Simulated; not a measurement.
Formation energies at 0 K from the unnamed program at the PBEsol level (PAW), against the elements in the same set-up, with no fitted corrections:

| phase | ΔH_f (eV/atom) |
|---|---|
| Mn5Ge3, P6_3/mcm (Mn on 6g, Mn on 4d, Ge on 6g) | -0.056 |
| Ge3N4, P6_3/m (Ge on 6h, N on 6h, N on 2c) | -0.150 |
| Mn3Ge, Fm-3m (Mn on 8c, Mn on 4b, Ge on 4a) | -0.100 |
| MnN, zinc blende | -0.408 |
| MnGe, P2_13 (Mn on 4a, Ge on 4a) | -0.141 |
| Mn3N2, I4/mmm (Mn on 4e, Mn on 2a, N on 4e) | -0.240 |
| Mn4N, Pm-3m (Mn on 1a, Mn on 3c, N on 1b) | -0.202 |
| Mn2Ge, P6_3/mmc (Mn on 2a, Mn on 2d, Ge on 2c) | -0.007 |

Q: Is Mn3GeN, anti-perovskite stable against these phases and the elements? Estimate its formation energy too.

A: Its ΔH_f is -0.300 eV/atom. The lowest competing mixture is 0.40 MnGe + 0.33 Mn4N + 0.27 MnN (fractions of atoms) at -0.233 eV/atom, so it lies 68 meV/atom below it and is stable within this set. The full set behind this holds at least three quarters of the ordered compounds of these elements in the selection from the Crystallography Open Database that was checked; others could change the result.

Spin orders computed, not proven ground states: Mn3GeN, anti-perovskite ferromagnetic; Mn5Ge3, P6_3/mcm (Mn on 6g, Mn on 4d, Ge on 6g) ferromagnetic; Mn3Ge, Fm-3m (Mn on 8c, Mn on 4b, Ge on 4a) ferrimagnetic; MnGe, P2_13 (Mn on 4a, Ge on 4a) ferromagnetic; Mn3N2, I4/mmm (Mn on 4e, Mn on 2a, N on 4e) ferromagnetic; Mn4N, Pm-3m (Mn on 1a, Mn on 3c, N on 1b) ferrimagnetic; Mn2Ge, P6_3/mmc (Mn on 2a, Mn on 2d, Ge on 2c) ferromagnetic. Typed or built starts, not in the databases checked: Mn3GeN, anti-perovskite. Relaxed far from the usual cell of the phase: Mn4N, Pm-3m (Mn on 1a, Mn on 3c, N on 1b). Standing as an ambient phase not checked: Mn5Ge3, P6_3/mcm (Mn on 6g, Mn on 4d, Ge on 6g); Mn3Ge, Fm-3m (Mn on 8c, Mn on 4b, Ge on 4a); MnN, zinc blende; MnGe, P2_13 (Mn on 4a, Ge on 4a); Mn3N2, I4/mmm (Mn on 4e, Mn on 2a, N on 4e); Mn2Ge, P6_3/mmc (Mn on 2a, Mn on 2d, Ge on 2c). All cells were relaxed under the symmetry of their starts (and spin orders); stability against distortions was not tested throughout. Rows with no word on spin ran without spin polarisation. Spin–orbit coupling is left out wherever it is not named.

Potentials: the later of the program's two PAW sets.

Formation energies count from the lowest solids of the elements computed at the same level, not from gases.
